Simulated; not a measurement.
Polymorphs of AlP, each relaxed with plane-wave PAW PBEsol:

A: CsCl type (Pm-3m)
a = 3.091 Å, b = 3.091 Å, c = 3.091 Å, α = 90.00°, β = 90.00°, γ = 90.00°

```csv
atom,site,symmetry,x,y,z
Al,1a,m-3m,0.0000,0.0000,0.0000
P,1b,m-3m,0.5000,0.5000,0.5000
```

B: P6_222
a = 3.8209 Å, b = 3.8209 Å, c = 8.6326 Å, α = 90.00°, β = 90.00°, γ = 120.00°

| atom | site | symmetry | x | y | z |
|---|---|---|---|---|---|
| Al | 3d | 222 | 0.5000 | 0.0000 | 0.5000 |
| P | 3c | 222 | 0.5000 | 0.0000 | 0.0000 |

Q: Put the candidates in order of energy per atom at 0 K, lowest first, for PBEsol.

A: B (+0 meV/atom), A (+451 meV/atom)

Q: Give each one's gap.

A: A no gap; B 0.84 eV.

Typed or built starts, not in the databases checked: A; B. Not the usual ambient phase: A; B. Unstable at this level: A. All cells were relaxed under the symmetry of their starts (and spin orders); stability against distortions was not tested throughout.

Energies hold the estimated change up to a 700 eV cutoff; steps of a few meV lie near the error of the meshes.

Potentials: the earlier of the program's two PAW sets. The files were generated under PBE; for other functionals the program regenerates the frozen cores, and for LDA and PBEsol the local potential too.
